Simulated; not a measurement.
A starting guess for CsPbBr$_{3}$:

```xyz
5
Lattice="5.7731 0.0000 0.0000 0.0000 5.7731 0.0000 0.0000 0.0000 5.7731" Properties=species:S:1:pos:R:3 pbc="T T T"
Cs     0.0000     0.0000     0.0000
Pb     2.8865     2.8865     2.8865
Br     0.0000     2.8865     2.8865
Br     2.8865     2.8865     0.0000
Br     2.8865     0.0000     2.8865
```

### Question
What pressure does plane-wave PAW PBEsol find here?

### Answer
1.4 GPa.

### Question
Cell and atoms are relaxed under the start's symmetry. What changes?

### Answer
The volume grows by 5.6 % and the energy changes by -9 meV/atom; space group Pm-3m. Structure at the end of this first relaxation, on a coarse k-mesh:
```xyz
5
Lattice="5.8780 0.0000 0.0000 0.0000 5.8780 0.0000 0.0000 0.0000 5.8780" Properties=species:S:1:pos:R:3 pbc="T T T"
Cs     0.0000     0.0000     0.0000
Pb     2.9390     2.9390     2.9390
Br     0.0000     2.9390     2.9390
Br     2.9390     2.9390     0.0000
Br     2.9390     0.0000     2.9390
```

This is a known high-temperature phase of the composition, computed here at zero pressure and temperature. The cell was relaxed with PBEsol under the symmetry of its start; its stability against distortions is not shown here. Scalar-relativistic: spin–orbit coupling is off unless named, which matters more the heavier the elements.

Potentials: the later of the program's two PAW sets.
